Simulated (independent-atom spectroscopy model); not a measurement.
Simulated without chemical shifts from Dirac-Slater cross sections, dipole angular factors and TPP-2M paths; analyser transmission is flat. The TPP-2M gap parameter is set to 0, which shortens the paths if the solid is an insulator. At this photon energy non-dipole terms are ignored and TPP-2M is extrapolated. Listed are full shells bound by more than 14 eV, with kinetic energy above 150 eV and area above 1 % of the strongest (a doublet is listed only if both partners pass the cuts on binding and kinetic energy, and then whole if its stronger partner passes 1 %); Auger lines and the 2s levels of N, O and F are left out, and shallow levels are bands in real solids. Conditions: photon energy 9251.7 eV, 54.7° between source and analyser; density 1.931 g/cm³.

Task: Every element of the compound shows at least one peak. Which elements are present, and in what ratio?

```tsv
binding energy (eV)	relative intensity
44.3	1.5
111.5	2.4
346.2	2.4
349.7	1.3
438.4	11.0
4038.5	100.0
```

In this model the signal per atom, relative to the largest, is 1.00 for the peak at 4038.5, 0.00182 for the peak at 111.5.

Result: CaBe₁₃. Assignments: 44.3 Ca 3s, 111.5 Be 1s, 346.2 Ca 2p3/2, 349.7 Ca 2p1/2, 438.4 Ca 2s, 4038.5 Ca 1s. Intensity over signal per atom gives Ca 100.0/1.00 ≈ 100, Be 2.4/0.00182 ≈ 1300, in the ratio 1 : 13.
